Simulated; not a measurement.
**LiTl6C2O6F2: do the settings matter for the field gradients?**

Cell: a computed structure from the Materials Project (it need not be an observed phase), atoms as given.

```
Li Tl C O F
1.0
     6.08940    0.00000    0.00000
     0.22147    7.60657    0.00000
     0.42944    2.52312    7.62036
Li Tl C O F
1 6 2 6 2
Direct
  0.76581 0.61614 0.55853
  0.25242 0.80096 0.55573
  0.72536 0.85545 0.13498
  0.76565 0.24793 0.42941
  0.25993 0.20384 0.75863
  0.24591 0.55630 0.20511
  0.75159 0.36977 0.95180
  0.29879 0.14615 0.20652
  0.71746 0.87616 0.73832
  0.33984 0.27864 0.05767
  0.30290 0.97414 0.21157
  0.25456 0.19146 0.34850
  0.68982 0.73159 0.87612
  0.70371 0.04090 0.75517
  0.75875 0.85724 0.58369
  0.02997 0.50770 0.53381
  0.54377 0.45397 0.64445
```

Atom numbers follow the list; atoms alike are taken as one site, whose name carries the number of the first.

Reference run. Method: Kohn–Sham DFT, PBE, plane waves and PAW, scalar-relativistic, 420 eV cutoff, Γ-centred 6×5×5 k-points, Fermi–Dirac smearing 0.05 eV.

**Question.** The input is changed as follows: `hamiltonian.hubbard`: not typed → {sites: [{species: O, l: p, u_eff: 40.0}]}; `scf.max_iter`: not typed → 80. What happens to V_zz (10²¹ V/m²) and η?

**Answer.** 

```
site  atom  V_zz reference  η reference  V_zz changed  η changed
 Tl2     2          -10.89         0.62          7.88       0.76
 Tl3     3          -18.13         0.63         -9.11       0.20
 Tl4     4          -19.53         0.48         -7.86       0.73
 Tl5     5           -8.63         0.88        -12.05       0.55
 Tl6     6          -19.46         1.00         12.15       0.14
 Tl7     7          -11.09         0.81        -10.29       0.27
  C8     8            2.31         0.16          1.26       0.26
  C9     9            2.38         0.07          0.72       0.65
 O11    11           10.74         0.92         12.74       0.32
 O14    14           10.56         0.77         12.90       0.31
 O15    15           11.79         0.93         12.31       0.20
 F16    16           -0.86         0.92         -1.31       0.43
 F17    17           -2.17         0.68         -2.65       0.12
```

The largest change of V_zz along a kept axis is on Tl6, from -19.46 to 12.15. In per cent, |V_zz| changes by +40 on Tl, -70 to -46 on C, +4 to +22 on O, +22 on F (all sites that start above 2, bar those whose gradient vanishes or changes sign or whose main axis turns by over 40°). Where |V_zz| stays above 0.1 and the axes keep their order, η moves most on O15, from 0.93 to 0.20. On Tl6, F17, F16 V_xx and V_yy change places (or their axes turn by over 50°), so the two values of η hide a larger change. V_zz changes sign on Tl6 (axis turned by 14°). On Tl4, Tl3, Tl7, Tl2 the largest principal value lies along another axis in the second run, so the two V_zz can't be compared directly. The table leaves out 4 of the 17 sites, with |V_zz| up to 13.33; their tensors move by 3.86 at most along any direction. The statements above cover all sites. At these positions the changed run has forces up to 3.1 eV/Å, so its atoms aren't at their own equilibrium. SCF iterations: 12 and 39. New warnings: filled band counts differ across k points. The changed input holds an enormous U, so its numbers aren't properties of the crystal.

On the reference run: The largest force is 0.3 eV/Å, so the atoms aren't at the calculated equilibrium and relaxing them would move these values. With no gap above 0.1 eV, as in a metal, the gradients can converge slowly in k. Spin–orbit coupling is left out, which by the program's warning shifts gradients at and beside heavy atoms such as Tl by some per cent, and by up to a factor of two. With these PAW files V_zz is typically within 2 to 3 % of all-electron values, but misses above 10 % occur on Li.

Of two timed runs behind this (inputs of 17 atoms), the shorter needed 4.7 min of wall time and the longer 11 min, on 2 threads of Arm Neoverse V1. Launch command: `dft run input.yaml --threads 2 --pin off --max-ram 5120MiB --backend cpu --events-out ev --progress --plain --runs-dir out`. The hosts were shared with other jobs. The program was a development build.
